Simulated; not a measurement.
AlAs:
```cif
data_Al2As2
_chemical_formula_sum 'Al2 As2'
_space_group_name_H-M_alt 'P 1'
_space_group_IT_number 1
_cell_length_a 4.00571
_cell_length_b 4.00571
_cell_length_c 6.58785
_cell_angle_alpha 90.000
_cell_angle_beta 90.000
_cell_angle_gamma 120.000
loop_
_space_group_symop_operation_xyz
  'x, y, z'
loop_
_atom_site_label
_atom_site_type_symbol
_atom_site_fract_x
_atom_site_fract_y
_atom_site_fract_z
_atom_site_occupancy
Al1 Al 0.66667 0.33333 0.99977 1
Al2 Al 0.33333 0.66667 0.49977 1
As1 As 0.66667 0.33333 0.62543 1
As2 As 0.33333 0.66667 0.12543 1
```

Relaxed with r²SCAN in a plane-wave PAW code. Indices refer to the conventional cell of P6_3mc, a = b = 4.0057 Å, c = 6.5878 Å, α = β = 90.00°, γ = 120.00°.

Task: Simulate the powder diffraction pattern (Mo Kα, λ = 0.71073 Å; lines above 1 %) up to 2θ = 45°.

Result: Simulated powder pattern, Mo Kα, λ = 0.71073 Å (kinematic, ideal powder, no thermal factors, no anomalous dispersion; the 30 strongest lines at most, above 1 %, up to 2θ = 45°):

```tsv
2θ (°)	d (Å)	I/Imax (%)	hkl
11.76	3.469	66	(1 0 -1 0)
12.39	3.294	47	(0002)
13.30	3.069	100	(1 0 -1 1)
17.11	2.389	31	(1 0 -1 2)
20.44	2.003	62	(1 1 -2 0)
22.08	1.855	67	(1 0 -1 3)
23.64	1.735	10	(2 0 -2 0)
23.97	1.711	48	(1 1 -2 2)
24.46	1.677	19	(2 0 -2 1)
24.92	1.647	2.8	(0004)
26.78	1.535	8.7	(2 0 -2 2)
27.64	1.488	3.0	(1 0 -1 4)
30.27	1.361	26	(2 0 -2 3)
31.45	1.311	8.6	(2 1 -3 0)
32.08	1.286	17	(2 1 -3 1)
32.44	1.272	7.4	(1 1 -2 4)
33.54	1.232	18	(1 0 -1 5)
33.92	1.218	8.2	(2 1 -3 2)
35.80	1.156	11	(3 0 -3 0)
36.80	1.126	27	(2 1 -3 3)
38.02	1.091	11	(3 0 -3 2)
39.60	1.049	10	(2 0 -2 5)
39.69	1.047	2.4	(1 0 -1 6)
41.57	1.001	6.4	(2 2 -4 0)
43.32	0.963	7.0	(1 1 -2 6)
43.35	0.962	2.7	(3 1 -4 0)
43.54	0.958	6.7	(2 2 -4 2)
43.83	0.952	5.7	(3 1 -4 1)
44.11	0.946	2.6	(3 0 -3 4)
44.96	0.929	13	(2 1 -3 5)
```

A made-up cell: these elements were put on the sites of a structure type; the Crystallography Open Database copy checked does not list it. It is not the phase usual at ambient conditions (space group No. 216). The r²SCAN relaxation kept the symmetry of its start; whether a distortion lowers the energy is not shown.

Potentials: the later of the program's two PAW sets.
